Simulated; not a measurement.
Input:

Input:
```yaml
crystal:
  lattice:
    - [6.7329939839, 0.0, 0.0]
    - [-3.3664969919, 5.8309438336, 0.0]
    - [0.0, 0.0, 6.9260401001]
  atoms:
    - { symbol: Y, position: [0.6540084526, 0.0, 0.75] }
    - { symbol: Y, position: [0.3459915474, 0.0, 0.25] }
    - { symbol: Y, position: [0.0, 0.6540084526, 0.75] }
    - { symbol: Y, position: [0.0, 0.3459915474, 0.25] }
    - { symbol: Y, position: [0.3459915474, 0.3459915474, 0.75] }
    - { symbol: Y, position: [0.6540084526, 0.6540084526, 0.25] }
    - { symbol: F, position: [0.3066211769, 0.9320602159, 0.9211408774] }
    - { symbol: F, position: [0.6933788231, 0.0679397841, 0.0788591226] }
    - { symbol: F, position: [0.0679397841, 0.3745609609, 0.9211408774] }
    - { symbol: F, position: [0.9320602159, 0.6254390391, 0.0788591226] }
    - { symbol: F, position: [0.6254390391, 0.6933788231, 0.9211408774] }
    - { symbol: F, position: [0.3745609609, 0.3066211769, 0.0788591226] }
    - { symbol: F, position: [0.9320602159, 0.3066211769, 0.5788591226] }
    - { symbol: F, position: [0.0679397841, 0.6933788231, 0.4211408774] }
    - { symbol: F, position: [0.3745609609, 0.0679397841, 0.5788591226] }
    - { symbol: F, position: [0.6254390391, 0.9320602159, 0.4211408774] }
    - { symbol: F, position: [0.6933788231, 0.6254390391, 0.5788591226] }
    - { symbol: F, position: [0.3066211769, 0.3745609609, 0.4211408774] }
    - { symbol: F, position: [0.6666666667, 0.3333333333, 0.8177731813] }
    - { symbol: F, position: [0.3333333333, 0.6666666667, 0.1822268187] }
    - { symbol: F, position: [0.3333333333, 0.6666666667, 0.6822268187] }
    - { symbol: F, position: [0.6666666667, 0.3333333333, 0.3177731813] }
    - { symbol: F, position: [0.0, 0.0, 0.75] }
    - { symbol: F, position: [0.0, 0.0, 0.25] }
kpoints:
  mp_grid: { grid: [5, 5, 4] }
basis: { xc_grid: 2 }
hamiltonian:
  xc: pbesol
  pseudopotentials: { kind: paw }
scf:
  occupations: { method: gaussian, width: 0.01 }
relax:
  f_tol: 0.002
  max_steps: 60
  cell: { stress_tol: 0.03 }
output: { eigenvalues: true }
```

Output (shortened):

```
Pseudopotential: Y, paw, valence charge 11
Pseudopotential: F, paw, valence charge 7
Functional definition: PBEsol
Crystal: 24 atoms, lattice volume = 271.914 Å³
Basis set: ecut = 420 eV, 5339 PW (Γ), exchange–correlation on 96×96×96 points (8 copies of the dense FFT grid, shifted against one another)
Bands: 120, of which v1, the nominal top of the filled ones, is band 96 counted from 1 (95 counted from 0)
Symmetry: 12 space group operations
Space group: P-3c1 (ITA 165), of the structure as read, at distance tolerance 6.5e-5 Å
k-points: 17 of 100
SCF iter   1: F=—  HF=-37227.269949 eV  |F-HF|=—  |Δ(HF+E_count)|=         —  Δρ=1.87e-2  dr2=6.06e-1  ethr=1.77e-3  ⟨swp⟩=5.9  Hψ=7182  notcnv=0  defer=131
preconditioner: auto → Resta (q_TF=auto, 2.575 Å⁻¹)
SCF iter   2: F=—  HF=-37227.099591 eV  |F-HF|=—  |Δ(HF+E_count)|=   1.70e-1  Δρ=3.11e-3  dr2=8.45e-3  ethr=3.15e-4  ⟨swp⟩=2.0  Hψ=3417  notcnv=0  defer=292
SCF iter   3: F=—  HF=-37227.100751 eV  |F-HF|=—  |Δ(HF+E_count)|=   1.16e-3  Δρ=1.40e-3  dr2=2.77e-3  ethr=4.40e-6  ⟨swp⟩=2.0  Hψ=2782  notcnv=0  defer=292
SCF iter   4: F=—  HF=-37227.101928 eV  |F-HF|=—  |Δ(HF+E_count)|=   1.18e-3  Δρ=2.87e-4  dr2=1.33e-4  ethr=1.45e-6  ⟨swp⟩=3.0  Hψ=3496  notcnv=0  defer=292
SCF iter   5: F=—  HF=-37227.101968 eV  |F-HF|=—  |Δ(HF+E_count)|=   4.05e-5  Δρ=8.48e-5  dr2=1.44e-5  ethr=6.93e-8  ⟨swp⟩=2.0  Hψ=3278  notcnv=0  defer=292
SCF iter   6: F=—  HF=-37227.101914 eV  |F-HF|=—  |Δ(HF+E_count)|=   5.49e-5  Δρ=1.59e-5  dr2=6.28e-7  ethr=7.50e-9  ⟨swp⟩=2.0  Hψ=3211  notcnv=0  defer=292
SCF iter   7: F=-37227.101914 eV  HF=-37227.101914 eV  |F-HF|=3.71e-8  |Δ(HF+E_count)|=   8.11e-7  Δρ=3.80e-6  dr2=5.17e-8  ethr=5.21e-11  ⟨swp⟩=9.2  Hψ=8580  notcnv=0
SCF 1 converged in 7 iterations: F = -37227.101914 eV  dr2 = 5.17e-8
relax step   1: F+E_penalty+E_count = -37227.10191438 eV  Δ(F+E_penalty+E_count) = +0.000e0 eV  max|allowed force component| = 1.883e-3 eV/Å  Δτ_max = 0.0000 Å  P = -0.004 GPa  Ω = 271.914 Å³  (7 SCF iters, dr2 threshold 1.00e-7 eV, accepted)
Crystal: 24 atoms, lattice volume = 271.914 Å³
iter 1 solved again at ethr=2.10e-8 eV; its pass at ethr=3.10e-3 eV (dr2=4.04e-5 eV) is discarded
SCF iter   1: F=—  HF=-37227.101978 eV  |F-HF|=—  |Δ(HF+E_count)|=         —  Δρ=4.78e-6  dr2=5.18e-8  ethr=2.10e-8  ⟨swp⟩=4.0  Hψ=14091  notcnv=0
preconditioner: auto → Resta (q_TF=auto, 2.575 Å⁻¹)
SCF iter   2: F=—  HF=-37227.101914 eV  |F-HF|=—  |Δ(HF+E_count)|=   6.35e-5  Δρ=2.73e-6  dr2=2.54e-8  ethr=2.70e-11  ⟨swp⟩=3.2  Hψ=4215  notcnv=0
SCF iter   3: F=—  HF=-37227.101914 eV  |F-HF|=—  |Δ(HF+E_count)|=   2.17e-8  Δρ=1.72e-6  dr2=5.17e-9  ethr=1.32e-11  ⟨swp⟩=2.1  Hψ=2956  notcnv=0
SCF iter   4: F=—  HF=-37227.101914 eV  |F-HF|=—  |Δ(HF+E_count)|=   2.10e-9  Δρ=1.20e-6  dr2=8.27e-10  ethr=2.69e-12  ⟨swp⟩=2.0  Hψ=3486  notcnv=0
SCF iter   5: F=—  HF=-37227.101914 eV  |F-HF|=—  |Δ(HF+E_count)|=  8.88e-10  Δρ=7.39e-7  dr2=2.83e-10  ethr=1.00e-12  ⟨swp⟩=2.2  Hψ=2935  notcnv=0
SCF iter   6: F=-37227.101914 eV  HF=-37227.101914 eV  |F-HF|=7.28e-12  |Δ(HF+E_count)|=  7.20e-10  Δρ=5.37e-8  dr2=2.73e-12  ethr=1.00e-12  ⟨swp⟩=3.0  Hψ=6611  notcnv=0
SCF 2 converged in 6 iterations: F = -37227.101914 eV  dr2 = 2.73e-12
relax step   2: F+E_penalty+E_count = -37227.10191439 eV  Δ(F+E_penalty+E_count) = -1.108e-8 eV  max|allowed force component| = 1.884e-3 eV/Å  Δτ_max = 0.0000 Å  P = -0.004 GPa  Ω = 271.914 Å³  stress off target by 7.73e-3 GPa  SCF on the basis re-selected at …
basis re-selected at this cell: Δ(F+E_penalty+E_count) = -1.108e-8 eV, ΔP = +0.000 GPa vs the last step
the relaxation is at rest under the 12 symmetry operations that the run kept from its start: a minimum is not shown …
SCF converged after 6 iterations
Free energy (F): -37227.101914 eV
Harris-Foulkes:  -37227.101914 eV  (|F-HF|=7.28e-12)
Internal energy: -37227.101914 eV  (E = F + TS)
E sigma→0 (E₀):  -37227.101914 eV
Fermi energy:    10.298884 eV
--- Per-component energies (eV) ---
  E_band       = -829.090911
  E_kinetic    = 5550.896894
  E_local      = -11731.454248  (includes V_loc(G=0)·N_el)
  E_nonlocal   = 1633.287416
  E_hartree    = 4131.315005
  E_xc         = -2458.043188
  E_vxc        = -3031.279604  (∫ρ·V_xc dr)
  E_paw        = -20127.278903  (= ΣΔE_a)
  E_vpaw       = -1513.208516  (= ΣTr[D̂ρ^β])
  E_aug_tail   = 0.037132  (compensation charges beyond the density's cutoff)
  E_ewald      = -14227.518627
  E_core_change = 1.656604  (= ΣΔE_core)
  E_smearing   =  0.000000  (= −TS)
  E_closure    =  0.000000  (closes the sum)
  Σ components = -37227.101914   (vs F -37227.101914, Δ=0.00e0)
  [band-id]    e_kinetic+e_local+e_nonlocal+2·e_hartree+e_vxc+e_vpaw+e_augmentation_tail = -829.090917   (vs E_band -829.090911, Δ=-5.46e-6)
--- Forces (eV/Å), atoms counted from 1 ---
  atom   1  Y     -0.00182202     0.00000000     0.00000000
  atom   2  Y      0.00182202     0.00000000     0.00000000
  atom   3  Y      0.00091101    -0.00157792     0.00000000
  atom   4  Y     -0.00091101     0.00157792     0.00000000
  atom   5  Y      0.00091101     0.00157792     0.00000000
  atom   6  Y     -0.00091101    -0.00157792     0.00000000
  atom   7  F     -0.00188403     0.00003018     0.00075632
  atom   8  F      0.00188403    -0.00003018    -0.00075632
  atom   9  F      0.00091588    -0.00164671     0.00075632
  atom  10  F     -0.00091588     0.00164671    -0.00075632
  atom  11  F      0.00096815     0.00161653     0.00075632
  atom  12  F     -0.00096815    -0.00161653    -0.00075632
  atom  13  F      0.00096815    -0.00161653    -0.00075632
  atom  14  F     -0.00096815     0.00161653     0.00075632
  atom  15  F     -0.00188403    -0.00003018    -0.00075632
  atom  16  F      0.00188403     0.00003018     0.00075632
  atom  17  F      0.00091588     0.00164671    -0.00075632
  atom  18  F     -0.00091588    -0.00164671     0.00075632
  atom  19  F      0.00000000     0.00000000     0.00000805
  atom  20  F      0.00000000     0.00000000    -0.00000805
  atom  21  F      0.00000000     0.00000000    -0.00000805
  atom  22  F      0.00000000     0.00000000     0.00000805
  atom  23  F      0.00000000     0.00000000     0.00000000
  atom  24  F      0.00000000     0.00000000     0.00000000
  max |Σ_I F_I| component: 1.96e-18 eV/Å
--- Stress (GPa, compression-positive) ---
       -0.002612       0.000000       0.000000
        0.000000      -0.002612       0.000000
        0.000000       0.000000      -0.007730
  P = ⅓ Tr σ = -0.0043 GPa (-0.043 kbar)
--- Band table (eV; the first three rows and the last of 17) ---
  k-point 0: bands = ["-32.3975", "-32.3734", "-32.3498", "-32.3498", "-32.3472", "-32.3472", "-15.2727", "-15.0605", "-14.9761", "-14.8219", "-14.6811", "-14.3955", "-14.3955", "-14.3797", "-14.3797", "-14.3635", "-14.0434", "-14.0434", "-14.0259", …
  k-point 1: bands = ["-32.3940", "-32.3770", "-32.3494", "-32.3494", "-32.3476", "-32.3476", "-15.2459", "-15.0971", "-14.9288", "-14.8247", "-14.6617", "-14.5384", "-14.5384", "-14.5231", "-14.5231", "-14.4264", "-13.9821", "-13.7865", "-13.7865", …
  k-point 2: bands = ["-32.3855", "-32.3855", "-32.3485", "-32.3485", "-32.3485", "-32.3485", "-15.1762", "-15.1762", "-14.8510", "-14.8510", "-14.6177", "-14.6177", "-14.6177", "-14.6177", "-14.5709", "-14.5709", "-13.8565", "-13.8565", "-13.5331", …
  k-point 16: bands = ["-32.3666", "-32.3666", "-32.3618", "-32.3618", "-32.3541", "-32.3541", "-15.2097", "-15.2097", "-15.1168", "-15.1168", "-14.8004", "-14.8004", "-14.2042", "-14.2042", "-14.1589", "-14.1589", "-14.0063", "-14.0063", "-13.5818", …
--- Relaxed structure (1 steps of the walk, 1 accepted, 1 SCFs on fresh bases) ---
  F+E_penalty+E_count = -37227.10191439 eV   max|allowed force component| = 1.884e-3 eV/Å   (the final SCF, on the basis selected at the relaxed cell)
  cell:  # Å, volume = 271.9143 Å³
    - [6.732993983908549, -2.886737142250844e-11, 0.0]
    - [-3.366496991929274, 5.830943833607031, 0.0]
    - [0.0, 0.0, 6.9260401001]
  atoms:
    - { symbol: Y, position: [0.6540084526000001, 0.0, 0.75] }
    - { symbol: Y, position: [0.34599154740000004, 0.0, 0.25] }
    - { symbol: Y, position: [-5.551115123125783e-17, 0.6540084526, 0.75] }
    - { symbol: Y, position: [0.0, 0.3459915474, 0.25] }
    - { symbol: Y, position: [0.3459915474, 0.34599154739999993, 0.75] }
    - { symbol: Y, position: [0.6540084526000001, 0.6540084526, 0.25] }
    - { symbol: F, position: [0.3066211768666666, 0.9320602159333332, 0.9211408773999998] }
    - { symbol: F, position: [0.6933788231333332, 0.06793978406666666, 0.07885912259999998] }
    - { symbol: F, position: [0.06793978406666665, 0.37456096093333335, 0.9211408773999998] }
    - { symbol: F, position: [0.9320602159333335, 0.6254390390666666, 0.07885912259999998] }
    - { symbol: F, position: [0.6254390390666666, 0.6933788231333332, 0.9211408773999998] }
    - { symbol: F, position: [0.37456096093333335, 0.3066211768666666, 0.07885912259999998] }
    - { symbol: F, position: [0.9320602159333335, 0.3066211768666667, 0.5788591226] }
    - { symbol: F, position: [0.06793978406666662, 0.6933788231333333, 0.42114087739999995] }
    - { symbol: F, position: [0.37456096093333346, 0.06793978406666666, 0.5788591226] }
    - { symbol: F, position: [0.6254390390666666, 0.9320602159333332, 0.42114087739999995] }
    - { symbol: F, position: [0.6933788231333333, 0.6254390390666666, 0.5788591226] }
    - { symbol: F, position: [0.3066211768666667, 0.3745609609333333, 0.42114087739999995] }
    - { symbol: F, position: [0.6666666666666669, 0.3333333333333333, 0.8177731812999999] }
    - { symbol: F, position: [0.33333333333333326, 0.6666666666666666, 0.1822268187] }
    - { symbol: F, position: [0.33333333333333326, 0.6666666666666666, 0.6822268187] }
    - { symbol: F, position: [0.6666666666666669, 0.3333333333333333, 0.3177731813] }
    - { symbol: F, position: [0.0, 0.0, 0.75] }
    - { symbol: F, position: [0.0, 0.0, 0.25] }
```

Cost: roughly 70 core-seconds on shared cores.

The first step of the workflow began from a Materials Project structure, measured or hypothetical; the Crystallography Open Database copy checked does not list it. COD files the formula under space group No. 62, 221. Whether it is the stable phase at ambient conditions was not checked. The PBEsol relaxation kept the symmetry of its start; its stability against distortions is not shown here. The run is not spin-polarised. Spin–orbit coupling is left out wherever it is not named.

Potentials: the later of the program's two PAW sets.

The program is a plane-wave DFT code.
